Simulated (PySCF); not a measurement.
**NSi (SMILES N#[Si], multiplicity 2): values from several kinds of calculation**

```csv
quantity,value,level,conditions
dipole moment,2.83 D,"B3LYP/def2-TZVPD, PySCF",[1]
dipole moment,2.77 D,"PBE/def2-TZVPD, PySCF",[1]
dipole moment,2.73 D,"PBE0/def2-TZVPD, PySCF",[1]
mean static polarisability,65.3 bohr³,"B3LYP/def2-TZVPD, PySCF",[1]
mean static polarisability,43.9 bohr³,"PBE/def2-TZVPD, PySCF",[1]
mean static polarisability,63.1 bohr³,"PBE0/def2-TZVPD, PySCF",[1]
```

[1] gas phase, geometry PBE0-D3(BJ)/def2-TZVPD.

Levels differ between rows, so values are not all on one footing.
